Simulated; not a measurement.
# FeB$_{2}$: single point, PBE, ferromagnetic start (computed with an electronic-structure code, plane waves, PAW)

Run with:

```bash
dft run input.yaml --threads 4 --pin off --max-ram 8192MiB --backend cpu --events-out ev --progress --plain --runs-dir out
```

Input file:

```yaml
crystal:
  lattice:
    - [3.0450015936, 0.0, 0.0]
    - [-1.5225007968, 2.6370487346, 0.0]
    - [0.0, 0.0, 3.0350004466]
  atoms:
    - { symbol: Fe, position: [0.0, 0.0, 0.0], spin: 2.5 }
    - { symbol: B, position: [0.3333333333, 0.6666666667, 0.5] }
    - { symbol: B, position: [0.6666666667, 0.3333333333, 0.5] }
basis:
  ecutwfc: 420
  ecutrho_ratio: 4
kpoints:
  mp_grid: { grid: [8, 8, 8] }
hamiltonian:
  xc: pbe
scf:
  occupations: { method: gaussian, width: 0.05 }
output:
  forces: true
  stress: true
  eigenvalues: true
  populations: true
magnetization:
  spin_polarized: true
```

What does this run give?

gap on the mesh zero (metallic on this mesh); pressure -12.2 GPa; largest spin moment of an atom 2.09 μB, counted in the atom's sphere (Löwdin populations divide the density otherwise); diagonal stress -13.7, -13.7, -9.2 GPa.

Output (shortened):

```
Engine: dft, aarch64-unknown-linux-gnu
Crystal: 3 atoms, lattice volume = 24.370 Å³
Basis set: ecut = 420 eV, 467 PW (Γ), exchange–correlation on 48×48×48 points (8 copies of the dense FFT grid, shifted against one another)
Symmetry: 24 space group operations
Space group: P6/mmm (ITA 191), of the structure as read, at distance tolerance 2.9e-5 Å
Magnetic group: BNS 191.233 (UNI 1463), of the structure as read, at distance tolerance 2.9e-5 Å
k-points: 50 of 512
Starting moments: Σ|m| = 2.5 μB on 1 of 3 sites
Initial wavefunctions: pseudopotential atomic-orbital guess
Functional: x = pbe(κ = 0.804, μ = 0.2195149727645171), c = pbe(β = 0.06672455060314922)
[…]
SCF converged after 13 iterations
Magnetization: 2.2544 μB (12.1272 up, 9.8728 down)
Absolute magnetization: 2.3748 μB (∫|ρ↑−ρ↓|, with the PAW one-centre terms)
Spin contamination: 0.0409 ħ² per cell (⟨S²⟩ above its minimum at these occupations)
Per-site moments (μB) at R_I (Å): [(2.0908035930160147, 0.9579849736376325), (0.04843711954519654, 0.7251884020179836), (0.04843711954519663, 0.7251884020179836)]
Free energy (F): -4792.340164 eV
Harris-Foulkes:  -4792.340164 eV  (|F-HF|=3.92e-9)
Internal energy: -4792.337579 eV  (E = F + TS)
E sigma→0 (E₀):  -4792.338872 eV
Entropy (-TS):   -0.002585 eV (-0.862 meV/atom)
Fermi energy:    15.406703 eV
--- Forces (eV/Å), atoms counted from 1 ---
  atom   1  Fe    -0.00000000     0.00000000     0.00000000
  atom   2  B     -0.00000000    -0.00000000     0.00000000
  atom   3  B     -0.00000000     0.00000000     0.00000000
--- Stress (GPa, compression-positive) ---
      -13.739396       0.000000       0.000000
        0.000000     -13.739396       0.000000
        0.000000       0.000000      -9.186892
  P = ⅓ Tr σ = -12.2219 GPa (-122.219 kbar)
--- Löwdin populations: 3 sites ---
  site symbol       q [e]    m [muB]
     0     Fe     15.0866     2.0964
     1      B      3.4236     0.0837
     2      B      3.4236     0.0837
  spilling = 0.003006 (of n_electrons = 22.000000)
```

Time: 1.9 s on 4 threads of Arm Neoverse V1 (shared host), peak memory 0.32 GiB.

Caveats: only parallel moments were run, and the real order may differ; the run has a pressure over 8 GPa or diagonal stresses over 5 GPa apart.
